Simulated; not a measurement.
PbS in space group P4/nmm (No. 129; Pb on 2c, S on 2a) at seven volumes, LDA in a plane-wave PAW code, shape and atoms relaxed at each. One row is withheld.

```csv
V (Å³/atom),P (GPa)
22.079,4.54
22.807,2.66
23.535,1.15
24.263,0.00
24.991,-0.91
25.719,-1.58
26.447,?
```

Problem. Fit the shown pressures and predict the withheld one.

Solution. P = (3/2)B₀(x^(7/2) − x^(5/2))[1 + (3/4)(B′ − 4)(x − 1)] with x = (V₀/V)^(2/3). Least squares on the six rows gives V₀ = 24.260 Å³/atom, B₀ = 34.0 GPa, B′ = 7.59. At V = 26.447, x = 0.9441 and P = -2.10 GPa. The run itself gave -2.04 GPa.

A made-up cell: these elements were put on the sites of a structure type; neither database checked (COD, Materials Project) lists it. It is not the phase usual at ambient conditions (space group No. 225). The cell was relaxed with LDA under the symmetry of its start. At this level the phase is mechanically unstable. No dispersion correction was used. Spin–orbit coupling is left out wherever it is not named.

Potentials: the later of the program's two PAW sets.
